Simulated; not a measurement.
MnZn (P-6m2): energy against the cell's spin moment

The geometry is a structure from the Materials Project, held fixed and not relaxed.

Functional, mesh and filling: PBE, 17×17×9 k mesh, Fermi–Dirac smearing of 0.08 eV. PAW means the program on its default frozen-core files; LAPW is all-electron LAPW. Site moments are integrated in spheres about the atoms, whose radii differ between the methods.

The first input and its command:

```yaml
crystal:
  lattice:
    - [2.6414918477, 0.0, 0.0]
    - [-1.3207459238, 2.287599044, 0.0]
    - [0.0, 0.0, 4.400949]
  atoms:
    - { symbol: Mn, position: [0.6666666667, 0.3333333333, 0.5], spin: 4.0 }
    - { symbol: Zn, position: [0.3333333333, 0.6666666667, 0.0] }
magnetization:
  spin_polarized: true
kpoints:
  mp_grid: { grid: [17, 17, 9] }
scf:
  occupations: { method: fermi_dirac, width: 0.08 }
  lower_state_search: "off"
hamiltonian:
  xc: pbe
  pseudopotentials: { kind: paw }
output:
  forces: true
  stress: true
  eigenvalues: true
  populations: true
  dos: { projected: true, de: 0.1, e_range: [-8, 5] }
  write_density: true
  write_potential: true
  elf: true
  volumetric_format: npy
```

Command: `dft run input.yaml --threads 1 --pin off --max-ram 3072MiB --backend cpu --events-out ev --progress --plain --runs-dir out`

The input for «total moment held at 0.47 μB» by PAW differs from it in these lines, output keys apart:

```diff
-    - { symbol: Mn, position: [0.6666666667, 0.3333333333, 0.5], spin: 4.0 }
+    - { symbol: Mn, position: [0.6666666667, 0.3333333333, 0.5], spin: 0.47 }
+  initial_magnetization: 0.47
+  spin_locking: { lock_magnetization: hard }
```

The input for «total moment held at 0.47 μB» by LAPW differs from it in these lines, output keys apart:

```diff
-    - { symbol: Mn, position: [0.6666666667, 0.3333333333, 0.5], spin: 4.0 }
+    - { symbol: Mn, position: [0.6666666667, 0.3333333333, 0.5], spin: 0.47 }
+  initial_magnetization: 0.47
+  spin_locking: { lock_magnetization: hard }
-  pseudopotentials: { kind: paw }
+  pseudopotentials: { kind: all_electron, lapw: { basis_error: 0.0005 } }
```

The total moment M of the cell is held by giving each spin its own Fermi level. Half their difference over μB is the field that would hold M, so μB·B = dF/dM. Energies count from each method's free run. The held moment starts on the atoms that carry the free run's moments.

The free PAW run: Site moments (μB): Mn1 2.35, Zn2 -0.04. Cell moment 2.35 μB.

```json
{"M (μB/cell)": "0.00", "ΔF PAW (meV/cell)": "+234.7", "ΔF LAPW (meV/cell)": "+237.2", "B, PAW (T)": "–", "largest site moment, PAW (μB)": "0.00", "pressure, PAW (GPa)": "-11.5"}
{"M (μB/cell)": "0.47", "ΔF PAW (meV/cell)": "+205.6", "ΔF LAPW (meV/cell)": "+206.7", "B, PAW (T)": "-1929", "largest site moment, PAW (μB)": "0.52", "pressure, PAW (GPa)": "-10.9"}
{"M (μB/cell)": "0.94", "ΔF PAW (meV/cell)": "+143.9", "ΔF LAPW (meV/cell)": "–", "B, PAW (T)": "-2367", "largest site moment, PAW (μB)": "1.01", "pressure, PAW (GPa)": "-9.5"}
{"M (μB/cell)": "1.41", "ΔF PAW (meV/cell)": "+81.4", "ΔF LAPW (meV/cell)": "–", "B, PAW (T)": "-2220", "largest site moment, PAW (μB)": "1.47", "pressure, PAW (GPa)": "-7.6"}
{"M (μB/cell)": "1.88", "ΔF PAW (meV/cell)": "+25.9", "ΔF LAPW (meV/cell)": "+24.9", "B, PAW (T)": "-1687", "largest site moment, PAW (μB)": "1.92", "pressure, PAW (GPa)": "-5.0"}
{"M (μB/cell)": "2.12", "ΔF PAW (meV/cell)": "+6.8", "ΔF LAPW (meV/cell)": "+6.3", "B, PAW (T)": "-1007", "largest site moment, PAW (μB)": "2.14", "pressure, PAW (GPa)": "-3.5"}
{"M (μB/cell)": "2.70", "ΔF PAW (meV/cell)": "+14.6", "ΔF LAPW (meV/cell)": "–", "B, PAW (T)": "+1469", "largest site moment, PAW (μB)": "2.65", "pressure, PAW (GPa)": "1.1"}
{"M (μB/cell)": "3.06", "ΔF PAW (meV/cell)": "+60.8", "ΔF LAPW (meV/cell)": "+61.8", "B, PAW (T)": "+2934", "largest site moment, PAW (μB)": "2.95", "pressure, PAW (GPa)": "4.8"}
```

Against an unpolarised PAW run, spin polarisation gains 117.3 meV per atom; the pressure goes from -11.5 to -1.8 GPa, the usual magnetovolume effect: the magnetic state wants the larger volume.

Q: Fit ΔF = E₀ + a₂M² + a₄M⁴ to the PAW points up to M = 2.70 μB, leaving out M = 1.41. What does the fit give, and how well does it predict the point left out?

A: E₀ = +224.6 meV, a₂ = -83.09 meV/μB², a₄ = +7.481 meV/μB⁴, with a worst miss of 13.2 meV. At M = 1.41 it gives +89.0 meV against the computed +81.4. Since a₂ < 0 the minimum lies at M₀ = √(−a₂/2a₄) = 2.36 μB, against 2.35 μB from the free run.

Q: Check μB·B = dF/dM between M = 0.47 and 0.94 μB with the PAW numbers.

A: ΔF/ΔM = -61.8 meV / 0.47 = -131.4 meV per μB, which is -2270 T with μB = 0.05788 meV/T. The mean of the two holding fields is -2148 T. The slope equals the mean of B over the step, so the two agree where B(M) is nearly straight between its ends, and here they lie within a tenth of each other.

Separate runs put a uniform field on the spins (g = 2):

| field (T) | M PAW (μB/cell) | M LAPW (μB/cell) |
| --- | --- | --- |
| 500 | 2.474 | 2.466 |
| 1000 | 2.592 | 2.586 |


The runs typed with the search for lower states off end where their start leads. None of this fixes the real material's magnetic order: only patterns that fit the cell were computed, at zero temperature, with a functional that can overstate moments.

Timing: 20 timed runs behind this (inputs of 2 atoms) took 11 s to 3.7 min of wall time each (median 40 s), on one thread of Arm Neoverse V1. The hosts were shared, so the times are rough. The program was a development build.
